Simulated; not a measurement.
BaHfO3:
```
CELL_PARAMETERS angstrom
      4.15809     0.00000     0.00000
      0.00000     4.15809     0.00000
      0.00000     0.00000     4.15809
ATOMIC_POSITIONS crystal
  Ba 0.00000 0.00000 0.00000
  Hf 0.50000 0.50000 0.50000
  O  0.00000 0.50000 0.50000
  O  0.50000 0.50000 0.00000
  O  0.50000 0.00000 0.50000
```

Relaxed with PBEsol. Special points in fractions of this cell's reciprocal vectors: Γ (0.000, 0.000, 0.000); X (0.000, 0.500, 0.000); M (0.500, 0.500, 0.000); R (0.500, 0.500, 0.500).

Task: List the band energies nearest the valence-band maximum at these points for DFT-PBEsol with spin–orbit coupling with PAW potentials.

Result: In eV from the valence-band maximum; about four levels below and three above (degenerate sets whole), none deeper than 8.9 eV; points with the same levels are listed once.

```csv
k,below,above
Γ,0.00 0.00 0.00 0.00,3.50 3.50 3.50 3.50
X,-0.51 -0.51 -0.27 -0.27,4.05 4.05 6.30 6.30
M,-0.78 -0.78 -0.05 -0.05,6.24 6.24 6.40 6.40
R,0.00 0.00 0.00 0.00,6.08 6.08 6.12 6.12 6.12 6.12
```

Space group Pm-3m (cubic perovskite). The PBEsol relaxation kept the symmetry of its start. The run is not spin-polarised.

Potentials: the earlier of the program's two PAW sets. The files were generated under PBE; for other functionals the program regenerates the frozen cores, and for LDA and PBEsol the local potential too.
